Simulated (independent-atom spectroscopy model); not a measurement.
Calculated: specular X-ray reflectivity by Parratt recursion with Névot-Croce roughness and Henke factors; no beam divergence or background; θ is the grazing angle of incidence, not 2θ. Photon energy 8047.8 eV (λ = 1.5406 Å).

Question: A film of AlN lies on InP (density 4.81 g/cm³, roughness 0.26 nm). What thickness, density and surface roughness give this curve?

(θ (°), log₁₀ R): (0.080, 0.00), (0.110, -0.01), (0.140, -0.01), (0.170, -0.01), (0.200, -0.01), (0.230, -0.02), (0.260, -0.11), (0.290, -0.27), (0.320, -1.41), (0.350, -1.05), (0.380, -2.29), (0.410, -1.66), (0.440, -1.73), (0.470, -2.69), (0.500, -2.17), (0.530, -2.12), (0.560, -2.81), (0.590, -2.75), (0.620, -2.44), (0.650, -2.81), (0.680, -3.42), (0.710, -2.82), (0.740, -2.87), (0.770, -3.58), (0.800, -3.37), (0.830, -3.06), (0.860, -3.38), (0.890, -4.09), (0.920, -3.43), (0.950, -3.38), (0.980, -3.98), (1.010, -4.07), (1.040, -3.58), (1.070, -3.76), (1.100, -4.64), (1.130, -4.05), (1.160, -3.81), (1.190, -4.21), (1.220, -4.91), (1.250, -4.11)

Answer: The curve was made with thickness 39.2 nm, density 3.15 g/cm³ and roughness 0.57 nm. In a fit the fringe spacing fixes the thickness, the fringe contrast the density (the film is lighter than the substrate, whose critical angle can dominate), and the decay at high angle the roughness. Three successive clear minima on this grid, from 1.01° to 1.22°, give λ/(2Δsin θ) ≈ 42 nm without a refraction correction.
